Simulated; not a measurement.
Is this Sb₃Au stable against decomposition?

Theory: DFT PBE, scalar-relativistic, plane waves, PAW. All cells share a 420 eV cutoff and Γ-centred k meshes spaced at most about 0.3 Å⁻¹ (about 0.25 or finer for metals, 2π included). No spin polarisation.

The zero of energy is the elements' standard structures at the same level; no fitted shifts are applied.

All energies are static (0 K, no zero-point motion). Spin–orbit coupling, which can matter for Au and Sb, is left out.

The competitors are the elements and 3 reference phases of this chemical system (from databases or known types: Sb2Au, Sb3Au, SbAu3), relaxed at the same level; other known phases may be missing.

The candidate was reached from: random cell.

```cif
data_structure
_symmetry_space_group_name_H-M 'P 1'
_symmetry_Int_Tables_number 1
_cell_length_a 5.5258
_cell_length_b 5.5258
_cell_length_c 5.2621
_cell_angle_alpha 90.000
_cell_angle_beta 90.000
_cell_angle_gamma 120.000
_cell_volume 139.15
loop_
_atom_site_label
_atom_site_type_symbol
_atom_site_fract_x
_atom_site_fract_y
_atom_site_fract_z
_atom_site_occupancy
Sb1 Sb 0.33333 0.66667 0.00000 1
Sb2 Sb 0.66667 0.33333 0.00000 1
Sb3 Sb 0.00000 0.00000 0.00000 1
Au1 Au 0.00000 0.00000 0.50000 1
```

Question: Into what would it decompose?

Answer: Its formation energy is 0.546 eV/atom. The lowest competing mixture at this composition is this:

```
phase     space group   source  share of atoms  ΔE_f (eV/atom)
   Sb               -  element          0.2500         -0.0015
Sb2Au  Pa-3 (No. 205)      COD          0.7500          -0.072
```

The lowest database cell of Sb (-0.0015) lies slightly below the reference, hence the non-zero entry.

The mixture lies at -0.054 eV/atom, and the candidate lies 0.60 eV/atom above it. The candidate matches no cell in the subsets of the Crystallography Open Database and the Materials Project at hand. The margin is far too high for a likely synthesis. The Crystallography Open Database lists this formula in another space group (No. 229).
